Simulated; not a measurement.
Gd (hcp (Mg type), P6_3/mmc) at seven volumes, DFT-PBE with PAW potentials, shape and atoms relaxed at each. One row is withheld.

```tsv
V (Å³/atom)	P (GPa)
29.927	3.74
30.913	2.32
31.900	1.08
32.886	0.00
33.873	-0.95
34.860	?
35.846	-2.50
```

### Question
Fit the shown pressures and predict the withheld one.

### Answer
P = (3/2)B₀(x^(7/2) − x^(5/2))[1 + (3/4)(B′ − 4)(x − 1)] with x = (V₀/V)^(2/3). Least squares on the six rows gives V₀ = 32.884 Å³/atom, B₀ = 33.7 GPa, B′ = 3.48. At V = 34.860, x = 0.9618 and P = -1.78 GPa. The run itself gave -1.78 GPa.

The PBE relaxation kept the symmetry of its start, as lowered by the spin order. The final state is antiferromagnetic, chosen from 5 collinear starts compared on coarse meshes (ties went to the first, and starts can fall back to one state), not a proven ground state. Textbook magnetic order: ferromagnetic. The 4f shell is in the valence, and the state reached may lie above the lowest one. No Hubbard U is applied. Spin–orbit coupling is left out wherever it is not named.

Potentials: the later of the program's two PAW sets.
